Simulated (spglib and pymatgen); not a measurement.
## Fe3PdN in Pm-3m

Space group Pm-3m (No. 221); a = b = c = 3.8502 Å, α = β = γ = 90.00°

```tsv
atom	site	symmetry	x	y	z
Fe	3c	4/mm.m	0.0000	0.5000	0.5000
Pd	1a	m-3m	0.0000	0.0000	0.0000
N	1b	m-3m	0.5000	0.5000	0.5000
```

Problem. Decompose the zone-centre vibrations into irreducible representations and say which are IR or Raman active.

Solution. Point group m-3m, 5 atoms in the primitive cell, 15 modes. Γ = 4T1u + T2u. Acoustic: T1u. IR active: 3T1u. Raman active: none. Silent: T2u. (Labels as in phonopy's character tables, standard setting.)

Problem. Which tensor components does the point group allow?

Solution. 
| Property | Value |
|---|---|
| Point group | m-3m |
| Centre of inversion | yes |
| Chiral (Sohncke) group | no |
| Spontaneous polarisation | forbidden |
| Dielectric tensor | 1 independent; non-zero ε11, ε22, ε33 |
| Piezoelectric tensor | all zero |
| Elastic tensor | 3 independent; non-zero C11, C12, C13, C22, C23, C33, C44, C55, C66 |

(Cartesian frame: a along x, b in the xy plane; Voigt indices.)

The structure is the DFT-relaxed one (GGA, GGA+U or r2SCAN) of Materials Project entry mp-16334. (spglib and pymatgen; tolerance 0.01 Å.)
